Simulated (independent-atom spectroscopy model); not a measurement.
## Sr₄Cl₆O: X-ray fluorescence

Material: Sr₄Cl₆O, density 3.399 g/cm³ (from a DFT-relaxed cell). Simulated primary fluorescence of a thick homogeneous sample (Sherman equation, xraylib cascade cross sections); no secondary enhancement or detector response. Only a fixed set of main lines is modelled (Kα, Kβ; from Sc Lℓ, Lη, Lα, Lβ1-4,6,15, Lγ1-3; from Gd Mα and Mβ, which are rough), and Siegbahn partners within 80 eV are merged at their weighted mean. Lines under 1 keV or 0.3 % are left out.

Conditions: 17.479 keV photons, incidence 45°, take-off 45° from the surface.

```csv
energy (keV),assignment,relative intensity,depth (μm)
1.806,"Sr Lα1,2",0.35,2.5
14.142,"Sr Kα1,2",100.0,26
15.832,"Sr Kβ1,3",17.1,28
16.085,Sr Kβ2,2.2,28
```

The depth is the 1/e sampling depth of each line in this geometry.

No peak is listed for Cl, O: its lines are not excited, lie outside the range or fall under the cut.
